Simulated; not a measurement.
## Is this TiGe8Mo3 stable against decomposition?

Computed with DFT PBE, scalar-relativistic, plane waves, PAW. Settings: cutoff 420 eV, Γ-centred meshes spaced at most about 0.3 Å⁻¹, and about 0.25 Å⁻¹ or finer for metals (2π included), Gaussian smearing. No spin polarisation.

Formation energies are uncorrected and refer to the elements' standard structures at the same level.

These are static total energies at zero pressure.

The competitors are the elements and 12 reference phases of this chemical system (from databases or known types, among them Ge2Mo, Ge3Mo5, GeMo3, Ti3Ge, Ti5Ge3, Ti5Ge4, Ti6Ge5, TiGe), relaxed at the same level; other known phases may be missing.

The candidate was reached from: Ti/Mo ordered on a cell of Ge2Mo.

```yaml
crystal:
  lattice:
    - [4.72888, 0.00000, 0.00000]
    - [0.00000, 4.72888, 0.00000]
    - [0.00000, 0.00000, 8.34852]
  atoms:
    - { symbol: Ti, position: [0.00000, 0.00000, 0.00000] }
    - { symbol: Ge, position: [0.00000, 0.00000, 0.66325] }
    - { symbol: Ge, position: [0.00000, 0.50000, 0.16213] }
    - { symbol: Ge, position: [0.50000, 0.00000, 0.16213] }
    - { symbol: Ge, position: [0.50000, 0.50000, 0.66094] }
    - { symbol: Ge, position: [0.00000, 0.00000, 0.33675] }
    - { symbol: Ge, position: [0.00000, 0.50000, 0.83787] }
    - { symbol: Ge, position: [0.50000, 0.00000, 0.83787] }
    - { symbol: Ge, position: [0.50000, 0.50000, 0.33906] }
    - { symbol: Mo, position: [0.00000, 0.50000, 0.50000] }
    - { symbol: Mo, position: [0.50000, 0.00000, 0.50000] }
    - { symbol: Mo, position: [0.50000, 0.50000, 0.00000] }
```

The lowest competing mixture at this composition:

| phase | space group | source | share of atoms | ΔE_f (eV/atom) |
| --- | --- | --- | --- | --- |
| Ge2Mo | Pnma (No. 62) | COD | 0.7500 | -0.162 |
| TiGe2 | Fddd (No. 70) | COD | 0.2500 | -0.424 |

Task: What are the hull's energy here, the candidate's formation energy and its margin?

Result: The hull lies at -0.227 eV/atom, the weighted sum of the last column. The candidate has -0.182 eV/atom, which is 45 meV/atom above it (46 meV/atom from unrounded values). The candidate matches no cell in the subsets of the Crystallography Open Database and the Materials Project at hand. That margin is within the range where metastable phases are often made. Whether it is a true minimum wasn't tested by phonons.
